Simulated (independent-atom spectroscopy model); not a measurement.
Line intensities are computed for a thin foil, without absorption or detector efficiency. Only a fixed set of main lines is modelled (Kα, Kβ; from Sc Lℓ, Lη, Lα, Lβ1-4,6,15, Lγ1-3; from Gd Mα and Mβ, which are rough), and Siegbahn partners within 80 eV are merged at their weighted mean. Lines under 0.5 % are left out. Conditions: 60 keV beam, spectrum up to 40 keV.

Question: Every element of the compound shows at least one peak. Which elements are present, and in what ratio?

| energy (keV) | relative intensity |
| --- | --- |
| 0.743 | 7.4 |
| 0.760 | 1.9 |
| 0.851 | 100.0 |
| 0.868 | 27.5 |
| 0.940 | 5.3 |
| 4.121 | 1.1 |
| 4.649 | 27.9 |
| 5.042 | 12.2 |
| 5.062 | 1.8 |
| 5.143 | 2.8 |
| 5.384 | 4.6 |
| 5.792 | 2.0 |
| 6.069 | 1.1 |
| 7.472 | 80.4 |
| 8.265 | 10.9 |
| 33.034 | 0.53 |
| 33.442 | 0.98 |

In this model the signal per atom, relative to the largest, is 1.00 for the peak at 0.851, 0.836 for the peak at 4.649.

Answer: LaNi₃. Assignments: 0.743 Ni Lℓ, 0.760 Ni Lη, 0.851 Ni Lα1,2, 0.868 Ni Lβ1, 0.940 Ni Lβ3,4, 4.121 La Lℓ, 4.649 La Lα1,2, 5.042 La Lβ1, 5.062 La Lβ4, 5.143 La Lβ3, 5.384 La Lβ2,15, 5.792 La Lγ1, 6.069 La Lγ2,3, 7.472 Ni Kα1,2, 8.265 Ni Kβ1,3, 33.034 La Kα2, 33.442 La Kα1. Intensity over signal per atom gives Ni 100.0/1.00 ≈ 100, La 27.9/0.836 ≈ 33, in the ratio 3 : 1.
